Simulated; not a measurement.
**Two-dimensional Ti2NOSe, first-principles data**

Ti₂NOSe:
```xyz
5
Lattice="3.1050 0.0000 0.0000 -1.5525 2.6890 0.0000 0.0000 0.0000 36.0000" Properties=species:S:1:pos:R:3 pbc="T T F"
O      0.0000     0.0000    15.4624
Ti     0.0000     1.7927    16.3520
N      1.5525     0.8963    17.6085
Ti     0.0000     0.0000    18.7598
Se     0.0000     1.7927    20.5376
```
Free-standing layer in the xy plane with vacuum along z and no interaction between images.

Method: DFT-PBE with PAW potentials. Lattice and atoms are relaxed at this level; other levels are named.

**Structure**

```json
{
 "In-plane lattice": "a = 3.105 Å",
 "distance_between_the_outermost_nuclei": "5.08 Å"
}
```

**Electronic structure**

```json
{
  "electronic_character": "metallic",
  "work_function": "4.90 from the upper, 5.60 eV from the lower vacuum level",
  "step_of_the_vacuum_level_across_the_layer": "0.70 eV",
  "Gap with spin–orbit coupling": "none"
}
```

**Phonons**

```json
{
  "highest_zone_centre_frequency": "68.4 meV",
  "Dynamical stability at Γ": "no clearly imaginary mode"
}
```

Space group P3m1 (Janus MXene-type). The layer was typed in or built on a layer type; whether it exists free-standing was not checked. Symmetry was held in the PBE relaxation. The workflow began spin-polarised and lost its moments. The compound may be a true metal, but semilocal functionals without U, or a wrong spin order, can also close a gap. As this level gives no gap, phonon frequencies hold no LO–TO term and depend on the k-mesh and smearing (Fermi–Dirac, 0.1 eV here). Spin–orbit coupling is left out wherever it is not named.

Potentials: the later of the program's two PAW sets.
